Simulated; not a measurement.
Input:

SiNi2:
```yaml
crystal:
  lattice:
    - [4.92305, 0.00000, 0.00000]
    - [0.00000, 3.69584, 0.00000]
    - [0.00000, 0.00000, 7.00392]
  atoms:
    - { symbol: Si, position: [0.29141, 0.25000, 0.61346] }
    - { symbol: Si, position: [0.70859, 0.75000, 0.38654] }
    - { symbol: Si, position: [0.20859, 0.75000, 0.11346] }
    - { symbol: Si, position: [0.79141, 0.25000, 0.88654] }
    - { symbol: Ni, position: [0.45777, 0.25000, 0.29278] }
    - { symbol: Ni, position: [0.54223, 0.75000, 0.70722] }
    - { symbol: Ni, position: [0.04223, 0.75000, 0.79278] }
    - { symbol: Ni, position: [0.95777, 0.25000, 0.20722] }
    - { symbol: Ni, position: [0.32886, 0.25000, 0.93976] }
    - { symbol: Ni, position: [0.67114, 0.75000, 0.06024] }
    - { symbol: Ni, position: [0.17114, 0.75000, 0.43976] }
    - { symbol: Ni, position: [0.82886, 0.25000, 0.56024] }
```

This is the PBEsol-relaxed structure.

All from the unnamed program at the PBEsol level (PAW), unless another level is named. Give the electronic character.

metallic (no gap).

Predict the density of states at the Fermi level.

0.53 states/eV per atom (mean over ±0.08 eV).

Give the formation energy from the elements (no fitted shifts).

-0.63 eV/atom.

Space group Pnma. The PBEsol relaxation kept the symmetry of its start; of distortions, only those at the zone centre were tested. No spin polarisation was allowed. The references are the lowest solids computed at this level, not always the standard phases.

Potentials: the earlier of the program's two PAW sets. The files were generated under PBE; for other functionals the program regenerates the frozen cores, and for LDA and PBEsol the local potential too.
